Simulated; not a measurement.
Sc3BP4: a first pass over candidate cells

The calculation used DFT PBE, scalar-relativistic, plane waves, PAW. The screen uses 420 eV, coarse Γ-centred meshes (up to 0.6 Å⁻¹ on the start cell), Gaussian smearing of 0.2 eV, tolerances of 0.08 eV/Å and 0.8 GPa and 16 steps at most, with the symmetry of each start kept. No spin polarisation. Energies are free energies per atom, good to about 0.1 eV/atom between metallic cells, end volumes are rough, and groups of ends are read at 0.1 Å.

The candidates are structure types from databases with the species swapped, cells proposed by chemical analogy and random cells on Wyckoff sites, with guessed sizes.

```tsv
#	made from	sites	V start (Å³/atom)
1	random sites (Im-3m)	Sc 6b; B 2a; P 8c	19.6
2	random sites (P-6m2)	Sc 1f, 2g; B 1e; P 2i, 1a, 1b	21.4
3	Al3GePd4 cell (R3)	Sc 9b; B 3a; P 3a, 9b	17.1
4	random sites (P1)	Sc 1a, 1a, 1a; B 1a; P 1a, 1a, 1a, 1a	17.7
5	Li3SbS4 cell (I-42m)	Sc 2b, 4d; B 2a; P 8i	19.6
6	proposed by analogy (Pm-3m)	Sc 3c; B 1a; P 3d, 1b	17.0
7	random sites (P6/mmm)	Sc 2d, 1b; B 1a; P 4h	17.7
8	proposed by analogy (P-42_1c)	Sc 4d, 2a; B 2b; P 8e	17.0
9	random sites (P4/mmm)	Sc 2g, 1a; B 1c; P 4o	19.5
10	Sr3CaS4 cell (Cmmm)	Sc 4f, 2b; B 2a; P 4i, 4h	18.1
11	random sites (R-3m)	Sc 9e; B 3b; P 9d, 3a	22.1
12	random sites (R3m)	Sc 9b; B 3a; P 9b, 3a	21.8
13	proposed by analogy (I-42m)	Sc 2b, 4d; B 2a; P 8i	19.7
14	random sites (P6/mmm)	Sc 2e, 1b; B 1a; P 4h	17.2
15	Ti3MoAs4 cell (P-3m1)	Sc 1b, 2c; B 1a; P 2d, 2d	15.8
16	random sites (R-3m)	Sc 9e; B 3a; P 6c, 6c	18.8
17	random sites (I-43m)	Sc 6b; B 2a; P 8c	17.1
18	random sites (P321)	Sc 3f; B 1b; P 2c, 2d	19.9
19	proposed by analogy (I-43m)	Sc 6b; B 2a; P 8c	17.0
20	random sites (P3m1)	Sc 3d; B 1a; P 1b, 3d	21.6
21	random sites (I4/mmm)	Sc 4d, 2a; B 2b; P 4c, 4e	20.0
22	VCu3Se4 cell (P-43m)	Sc 3d; B 1a; P 4e	18.8
23	random sites (P-62m)	Sc 3f; B 1a; P 2c, 2e	19.4
24	proposed by analogy (I4/mmm)	Sc 4d, 2b; B 2a; P 4c, 4e	17.0
25	random sites (P6/mmm)	Sc 3g; B 1a; P 4h	20.0
26	random sites (P4mm)	Sc 2c, 1b; B 1b; P 4e	17.3
27	Ca3CdO4 cell (P4/mmm)	Sc 2h, 1b; B 1a; P 2g, 1c, 1d	14.8
28	random sites (Fmm2)	Sc 8b, 4a; B 4a; P 8c, 8d	21.2
29	NaCu3O4 cell (P1)	Sc 1a, 1a, 1a; B 1a; P 1a, 1a, 1a, 1a	20.1
30	random sites (P6/mmm)	Sc 3g; B 1a; P 3f, 1b	20.3
31	random sites (P1)	Sc 1a, 1a, 1a; B 1a; P 1a, 1a, 1a, 1a	19.3
32	random sites (R-3m)	Sc 9d; B 3b; P 9e, 3a	20.4
33	random sites (P-6m2)	Sc 1c, 1d, 1b; B 1f; P 3k, 1e	21.3
```

Q: Which candidates end lowest after the short relaxation, and how do the others rank?

A: The lowest end, though stopped early, has space group R3 (No. 146) and 18.4 Å³/atom; only candidate 3 reaches it. The lowest start before relaxing, candidate 8, ends close behind. 3 other ends lie within 0.1 eV/atom of it, so the top isn't resolved yet.

```csv
#,E start (eV/atom),E end (eV/atom),end group,V end (Å³/atom),finished,same end as
3,0.66,0.00,R3,18.4,stopped early,-
8,0.15,0.07,P-42_1c,16.9,yes,-
29,2.09,0.08,P1,18.1,stopped early,-
28,0.79,0.08,Fmm2,19.1,yes,-
17,0.71,0.14,I-43m,16.5,yes,-
19,0.15,0.14,I-43m,16.5,yes,17
15,0.53,0.16,P-3m1,16.6,yes,-
31,2.18,0.21,P1,19.2,stopped early,-
22,0.83,0.29,P-43m,28.2,yes,-
4,5.33,0.29,P1,16.1,stopped early,-
27,0.54,0.29,P4/mmm,17.5,yes,-
24,0.39,0.30,I4/mmm,17.7,yes,-
21,2.46,0.30,I4/mmm,17.8,yes,24
10,0.41,0.31,Cmmm,17.3,yes,-
13,0.40,0.33,I-42m,21.9,yes,-
5,0.75,0.33,I-42m,22.0,yes,13
12,1.34,0.34,R3m,18.0,yes,-
11,1.29,0.39,R-3m,17.5,yes,-
6,0.40,0.39,Pm-3m,17.8,yes,-
32,0.67,0.39,Pm-3m,17.7,yes,6
2,1.34,0.47,P-6m2,21.8,yes,-
1,0.81,0.61,Im-3m,15.8,yes,-
18,2.17,0.64,P321,42.3,yes,-
23,3.72,0.65,P-62m,39.9,yes,-
14,2.24,0.90,P6/mmm,20.3,yes,-
20,3.07,0.93,P3m1,19.8,stopped early,-
16,1.70,1.00,R-3m,22.5,yes,-
26,5.03,1.04,P4mm,17.1,stopped early,-
25,1.62,1.21,P6/mmm,28.8,yes,-
30,2.51,1.27,P6/mmm,18.1,yes,-
33,3.83,1.71,P-6m2,28.6,yes,-
7,2.06,1.76,P6/mmm,22.7,yes,-
9,5.25,2.19,P4/mmm,29.7,yes,-
```

Energies count from the lowest end; groups are read at 0.1 Å. Cells stopped early, at the step cap or the time limit, are upper bounds. Ends are matched loosely, so a merged end can be a slightly distorted copy, and ends listed apart can be strained forms of one structure.

The runs shown took about 28 CPU minutes on AMD EPYC 7B13 (Zen 3), a shared host. Some types were kept out of the candidates beforehand, so the set may lack a known form.
